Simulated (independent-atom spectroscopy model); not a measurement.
## X-ray reflectivity of NbN / GaP / TiSi₂ / Al₂O₃

Simulated: specular X-ray reflectivity by Parratt recursion with Névot-Croce roughness and Henke factors; no beam divergence or background; θ is the grazing angle of incidence, not 2θ. Photon energy 8047.8 eV; layers from the top.

```csv
layer,density (g/cm³),thickness (nm),roughness of its top (nm)
NbN,8.13,6.13,0.73
GaP,3.79,19.7,0.96
TiSi₂,3.87,4.16,0.86
Al₂O₃,3.95,substrate,0.48
```

(θ (°), log₁₀ R): (0.080, -0.01), (0.110, -0.01), (0.140, -0.02), (0.170, -0.02), (0.200, -0.03), (0.230, -0.04), (0.260, -0.06), (0.290, -0.20), (0.320, -0.25), (0.350, -0.38), (0.380, -0.49), (0.410, -0.59), (0.440, -0.70), (0.470, -0.84), (0.500, -0.99), (0.530, -1.16), (0.560, -1.32), (0.590, -1.48), (0.620, -1.66), (0.650, -1.88), (0.680, -2.15), (0.710, -2.41), (0.740, -2.61), (0.770, -2.79), (0.800, -3.05), (0.830, -3.30), (0.860, -3.22), (0.890, -3.08), (0.920, -3.06), (0.950, -3.12), (0.980, -3.15), (1.010, -3.11), (1.040, -3.09), (1.070, -3.13), (1.100, -3.23), (1.130, -3.34), (1.160, -3.41), (1.190, -3.46), (1.220, -3.55), (1.250, -3.69), (1.280, -3.85), (1.310, -3.99), (1.340, -4.10), (1.370, -4.24), (1.400, -4.40), (1.430, -4.55), (1.460, -4.63), (1.490, -4.71), (1.520, -4.81), (1.550, -4.87)

The reflectivity stays below one half from 0.35° on. Away from its ends the grid shows 2 minima deeper than 0.02 in log₁₀ R, and log₁₀ R is -4.9 at 1.55°.
